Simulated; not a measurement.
## How far is this Al₄Cu from the hull?

These are results of an electronic-structure code, DFT PBE, scalar-relativistic, plane waves, PAW, not measurements. All cells share a 420 eV cutoff and Γ-centred k meshes spaced at most about 0.3 Å⁻¹ (about 0.25 or finer for metals, 2π included). No spin polarisation.

The zero of energy is the elements' standard structures at the same level; no fitted shifts are applied.

These are static total energies at zero pressure.

The competitors are the elements and 6 reference phases of this chemical system (from databases or known types: Al2Cu, Al3Cu, Al3Cu2, Al4Cu9, AlCu, AlCu3), relaxed at the same level; other known phases may be missing.

The candidate was reached from: CrB4 type (Immm).

Space group Immm (No. 71). a = 2.736 Å, b = 5.956 Å, c = 10.540 Å, α = 90.00°, β = 90.00°, γ = 90.00°
```tsv
atom	site	symmetry	x	y	z
Al	8l	m..	0.5000	0.7239	0.8643
Cu	2a	mmm	0.0000	0.0000	0.0000
```

Problem. Is it stable, and against what?

Solution. Not stable. Its formation energy is 0.029 eV/atom. The lowest competing mixture at this composition is this:

```csv
phase,space group,source,share of atoms,ΔE_f (eV/atom)
Al,-,element,0.4000,0.000
Al2Cu,Fm-3m (No. 225),Materials Project,0.6000,-0.185
```

The mixture lies at -0.111 eV/atom, and the candidate lies 140 meV/atom above it. The candidate matches no cell in the subsets of the Crystallography Open Database and the Materials Project at hand. It is metastable at best. Whether it is a true minimum wasn't tested by phonons.
